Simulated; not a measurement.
Given:

HgO:
Space group Pnma (No. 62); a = 6.581 Å, b = 5.386 Å, c = 3.477 Å, α = β = γ = 90.00°

| atom | site | symmetry | x | y | z |
|---|---|---|---|---|---|
| Hg | 4c | .m. | 0.3855 | 0.2500 | 0.2502 |
| O | 4c | .m. | 0.1362 | 0.2500 | 0.9148 |

This is the LDA-relaxed structure.

### Question
All from LDA (plane waves, PAW), unless another level is named. Predict the HSE06 gap on the LDA cell.

### Answer
2.47 eV.

### Question
What about the smallest direct gap on the standard path?

### Answer
1.57 eV.

### Question
Give the weight of the valence-edge state by species (Voronoi cells).

### Answer
O 75 %, Hg 25 %.

The first step of the workflow began from a Materials Project structure, measured or hypothetical; the Crystallography Open Database files this formula in space group No. 62, but the cells were not matched. Whether it is the stable phase at ambient conditions was not checked. The cell was relaxed with LDA under the symmetry of its start; whether a distortion lowers the energy is not shown. A crystal of weakly bound chains computed without a dispersion correction: the cell and the soft elastic constants depend strongly on that. Scalar-relativistic: spin–orbit coupling is off unless named, which matters more the heavier the elements.

Potentials: the later of the program's two PAW sets.
